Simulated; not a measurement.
SrTe (rock salt, Fm-3m) at seven volumes, DFT-PBE with PAW potentials, scaled uniformly. One row is withheld.

```json
[
 {"V (Å³/atom)": "34.498", "P (GPa)": "3.72"},
 {"V (Å³/atom)": "35.635", "P (GPa)": "2.28"},
 {"V (Å³/atom)": "36.772", "P (GPa)": "1.05"},
 {"V (Å³/atom)": "37.910", "P (GPa)": "0.00"},
 {"V (Å³/atom)": "39.047", "P (GPa)": "-0.90"},
 {"V (Å³/atom)": "40.184", "P (GPa)": "-1.67"},
 {"V (Å³/atom)": "41.321", "P (GPa)": "?"}
]
```

**Question.** Fit the shown pressures and predict the withheld one.

**Answer.** P = (3/2)B₀(x^(7/2) − x^(5/2))[1 + (3/4)(B′ − 4)(x − 1)] with x = (V₀/V)^(2/3). Least squares on the six rows gives V₀ = 37.909 Å³/atom, B₀ = 32.4 GPa, B′ = 4.19. At V = 41.321, x = 0.9442 and P = -2.33 GPa. The run itself gave -2.33 GPa.

The cell was relaxed with PBE under the symmetry of its start. Scalar-relativistic: spin–orbit coupling is off unless named, which matters more the heavier the elements.

Potentials: the later of the program's two PAW sets.
